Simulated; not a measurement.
## An inverse problem

Cell vectors (Å):

```
-1.9625  1.9625  1.6190
 1.9625 -1.9625  1.6190
 1.9625  1.9625 -1.6190
```

| atom | a | b | c |
| --- | --- | --- | --- |
| X | 0.0000 | 0.0000 | 0.0000 |

Computed with PBEsol, all-electron LAPW, scalar-relativistic. k mesh 14×14×14, fine mesh 24×24×24, Fermi-Dirac smearing of 0.100 eV, lines of 0.25 eV, Drude damping 0.1 eV.

Independent-particle optical response of a crystal from Kohn-Sham bands on the fine mesh with a Drude term, no local fields or excitons; Cartesian axes as in the cell vectors.

| Quantity | Value |
| --- | --- |
| Fine mesh | 24, 24, 24 |
| Line width | 0.25 eV |
| Drude damping | 0.1 eV |
| Further gaussian width | 0.3 eV |

```tsv
photon energy (eV)	dielectric imag xx
0.8	107.9
1.6	40.83
2.4	20.33
3.2	18.78
4	16.78
4.8	11.65
5.6	6.99
6.4	6.79
7.2	5.04
8	3.59
8.8	1.79
9.6	0.94
10.4	0.56
11.2	0.4
12	0.3
12.8	0.37
13.6	0.48
14.4	0.66
15.2	1.28
16	0.99
16.8	1.19
17.6	1.73
18.4	2.19
19.2	2.26
20	2.2
20.8	1.96
21.6	1.81
22.4	2.36
23.2	2.96
24	1.77
24.8	1.25
```

Problem. All X atoms are one element. Which one was computed?

Solution. Pa; the crystal is Pa (I4/mmm, a database entry that needn't be its stable phase).

Caveats: large density of states at the Fermi level, a magnetic or distorted state may lie lower; these sums move with the mesh, by several per cent and more for small sheets; spectra summed at the mesh points alone; open f shell, the state may not be the lowest; no spin-orbit coupling on heavy atoms.

Run time: the PBEsol band structure behind this took 4.5 min on one thread of Arm Neoverse V2, with a peak memory of 0.81 GiB. Command: `dft run input.yaml --threads 1 --pin off --max-ram 3072MiB --backend cpu --events-out ev --progress --plain --runs-dir out`. The host was shared, and the program was a development build.
